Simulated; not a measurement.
Na2Se:
```
Na2Se
1.0
    0.00000     3.42430     3.42430
    3.42430     0.00000     3.42430
    3.42430     3.42430     0.00000
Na Se
2 1
Direct
  0.25000   0.25000   0.25000
  0.75000   0.75000   0.75000
  0.00000   0.00000   0.00000
```

This is the PBE-relaxed structure.

Problem. All from PBE (plane waves, PAW), unless another level is named. Predict the hole effective mass, band 1 of 3 at the edge.

Solution. 2.2 along [100], 5.8 along [111] (mₑ).

Problem. And the electron effective mass?

Solution. 0.23 mₑ (isotropic).

Problem. Predict the formation energy from the elements (no fitted shifts).

Solution. -1.07 eV/atom.

Problem. Give the valence-band maximum.

Solution. at Γ.

Space group Fm-3m (anti-fluorite). The workflow started from an entry of the Crystallography Open Database (COD). Whether it is the stable phase at ambient conditions was not checked. Symmetry was held in the PBE relaxation; whether a distortion lowers the energy is not shown. The references are the lowest solids computed at this level, not always the standard phases. Spin–orbit coupling is left out wherever it is not named.

Potentials: the later of the program's two PAW sets.

Edges and masses are those of Kohn–Sham bands, whose gap is no quasiparticle gap.
